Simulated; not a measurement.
BaTe:
```yaml
crystal:
  lattice:
    - [4.91515, 0.00000, 0.00000]
    - [0.00000, 4.91515, 0.00000]
    - [0.00000, 0.00000, 33.00000]
  atoms:
    - { symbol: Ba, position: [0.00000, 0.50000, 0.44952] }
    - { symbol: Te, position: [0.50000, 0.00000, 0.44558] }
    - { symbol: Te, position: [0.00000, 0.50000, 0.55442] }
    - { symbol: Ba, position: [0.50000, 0.00000, 0.55048] }
```
Free-standing layer in the xy plane with vacuum along z and no interaction between images.

Relaxed with PBE. Special points in fractions of this cell's reciprocal vectors: M (0.500, 0.500, 0.000); Γ (0.000, 0.000, 0.000); X (0.000, 0.500, 0.000).

List the band energies nearest the valence-band maximum at these points for DFT-PBE with PAW potentials.

In eV from the valence-band maximum; about four levels below and three above (degenerate sets whole), none deeper than 8.9 eV; … stands for higher levels left out; points with the same levels are listed once.

```json
[
 {"k": "M", "below": "-0.52 -0.52 -0.45 -0.45", "above": "2.21 2.21 4.26 4.26"},
 {"k": "Γ", "below": "-0.12 -0.12 0.00 0.00", "above": "1.79 2.55 2.65"},
 {"k": "X", "below": "-0.93 -0.93 -0.71 -0.71", "above": "3.57 3.57 …"}
]
```

Space group P4/nmm (square). The layer was typed in or built on a layer type; whether it exists free-standing was not checked. The PBE relaxation kept the symmetry of its start; its stability against distortions is not shown here. Spin–orbit coupling is left out wherever it is not named.

Potentials: the later of the program's two PAW sets.
